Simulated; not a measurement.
# CmNi (CsCl-type structure)

Computed with an electronic-structure code (plane waves, PAW, 420 eV cutoff): PBE, scalar-relativistic, collinear spin, Γ-centred 10×10×10 mesh, 0.05 eV Gaussian smearing. The datasets are the program's generated set soft_2.

```yaml
crystal:
  lattice:
    - [3.41470, 0.00000, 0.00000]
    - [0.00000, 3.41470, 0.00000]
    - [0.00000, 0.00000, 3.41470]
  atoms:
    - { symbol: Cm, position: [0.00000, 0.00000, 0.00000] }
    - { symbol: Ni, position: [0.50000, 0.50000, 0.50000] }
```

The structure was built from a prototype; whether the compound forms in it isn't claimed.

The geometry is fixed. Moments are started on Cm, Ni in several ways. Signs follow the order of those atoms. q is the propagation vector of an order in a doubled cell, in units of this cell's reciprocal vectors; doubled cells take an equivalent mesh or are counted from a ferromagnetic run in the same cell, unless said otherwise. Energies count from the first row, the state in which the cell was relaxed.

The starts:
- ferromagnetic
- no spin polarisation
- ferrimagnetic in the cell, signs +-
- antiparallel, q = (0, 0, 1/2), signs ++--
- antiparallel, q = (0, 1/2, 1/2), signs ++--
- antiparallel, q = (1/2, 1/2, 1/2), signs ++--

Which start ends lowest?

Lowest: antiparallel, q = (0, 1/2, 1/2), signs ++--.

| start | largest typed moment (μB) | ΔE (meV/atom) | gap on the mesh (eV) | P (GPa) | final spin moments (μB) |
| --- | --- | --- | --- | --- | --- |
| ferromagnetic | 7.32 | 0.0 | metal | 0.0 | Cm 6.64; Ni 0.13 |
| no spin polarisation | 0.00 | 2314.2 | metal | -12.8 | none |
| ferrimagnetic in the cell, signs +- | 7.00 | 0.0 | metal | 0.0 | Cm 6.64; Ni 0.13 |
| antiparallel, q = (0, 0, 1/2), signs ++-- | 7.00 | -2.2 | metal | -0.2 | Cm 6.62, -6.62 |
| antiparallel, q = (0, 1/2, 1/2), signs ++-- | 7.00 | -8.5 | metal | -0.1 | Cm 6.65, -6.65 |
| antiparallel, q = (1/2, 1/2, 1/2), signs ++-- | 7.00 | -0.6 | metal | -0.1 | Cm 6.63, -6.63 |

These starts didn't keep their signs, so their names tell the start and not the end: ferrimagnetic in the cell, signs +-; antiparallel, q = (0, 0, 1/2), signs ++--; antiparallel, q = (0, 1/2, 1/2), signs ++--; antiparallel, q = (1/2, 1/2, 1/2), signs ++--.

The row without spin polarisation prices the pairing of the open shell's electrons, not a magnetic ordering energy.

Only orders that fit these small cells were tried, so the real crystal's order may be another.

Without a U the 5f levels of Cm lie too near the Fermi level, so their share of the states there, and what hangs on it, is overstated. No spin–orbit coupling, a notable omission for heavy elements. Site moments are of spin, integrated over atomic spheres.

A lower state of the open shells can't be excluded.

Timing: 8 of the runs behind this (inputs of 2 to 4 atoms) took 1.6 s to 2.4 min of wall time each (median 12 s), on 2 threads (processor not recorded). The program was a development build.
